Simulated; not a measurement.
## Is this MgTl2 stable against decomposition?

All numbers below come from an electronic-structure code, DFT PBE, scalar-relativistic, plane waves, PAW. All cells share a 420 eV cutoff and Γ-centred k meshes spaced at most about 0.3 Å⁻¹ (about 0.25 or finer for metals, 2π included). No spin polarisation.

Energies over the elements count from the elements' standard structures at the same level, with no fitted energy shifts.

These are static total energies at zero pressure. Spin–orbit coupling, which can matter for Tl, is left out.

The competitors are the elements and 3 reference phases of this chemical system (from databases or known types: Mg2Tl, Mg3Tl, MgTl), relaxed at the same level; other known phases may be missing.

The candidate was reached from: random sheet. This is a two-dimensional sheet: the third axis spans vacuum and isn't periodic.

```xyz
3
Lattice="5.4815 0.0000 0.0000 -2.7408 4.7471 0.0000 0.0000 0.0000 23.8000" Properties=species:S:1:pos:R:3 pbc="T T F"
Mg    0.0000    0.0000    7.0000
Tl    0.0000    3.1648    7.0000
Tl    2.7408    1.5824    7.0000
```

Q: Is it stable, and against what?

A: Not stable. Its formation energy is 0.439 eV/atom. The lowest competing mixture at this composition is this:

```tsv
phase	space group	source	share of atoms	ΔE_f (eV/atom)
Tl	-	element	0.3333	-0.0014
MgTl	Pm-3m (No. 221)	Materials Project	0.6667	-0.040
```

The lowest database cell of Tl (-0.0014) lies slightly below the reference, hence the non-zero entry.

The mixture lies at -0.027 eV/atom, and the candidate lies 0.47 eV/atom above it. The rivals are bulk phases, so the margin includes the cost of making a free sheet.
